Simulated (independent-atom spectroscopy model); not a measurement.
## X-ray reflectivity of WS₂ / SiC

Calculated: specular X-ray reflectivity by Parratt recursion with Névot-Croce roughness and Henke factors; no beam divergence or background; θ is the grazing angle of incidence, not 2θ. Photon energy 8047.8 eV; layers from the top.

```csv
layer,density (g/cm³),thickness (nm),roughness of its top (nm)
WS₂,6.75,25.8,0.5
SiC,3.21,substrate,0.71
```

(θ (°), log₁₀ R): (0.090, -0.02), (0.130, -0.02), (0.170, -0.03), (0.210, -0.05), (0.250, -0.06), (0.290, -0.10), (0.330, -0.20), (0.370, -0.81), (0.410, -0.98), (0.450, -1.28), (0.490, -1.91), (0.530, -1.62), (0.570, -1.80), (0.610, -2.43), (0.650, -2.27), (0.690, -2.16), (0.730, -2.50), (0.770, -2.97), (0.810, -2.66), (0.850, -2.63), (0.890, -2.99), (0.930, -3.35), (0.970, -3.05), (1.010, -3.03), (1.050, -3.37), (1.090, -3.70), (1.130, -3.43), (1.170, -3.39), (1.210, -3.68), (1.250, -4.02), (1.290, -3.79), (1.330, -3.72), (1.370, -3.96), (1.410, -4.30), (1.450, -4.15), (1.490, -4.04), (1.530, -4.22), (1.570, -4.55), (1.610, -4.49), (1.650, -4.36), (1.690, -4.49), (1.730, -4.79), (1.770, -4.82), (1.810, -4.69), (1.850, -4.76), (1.890, -5.01), (1.930, -5.12), (1.970, -5.01), (2.010, -5.04), (2.050, -5.25)

The reflectivity stays below one half from 0.37° on. Away from its ends the grid shows 10 minima deeper than 0.02 in log₁₀ R, and log₁₀ R is -5.2 at 2.05°.
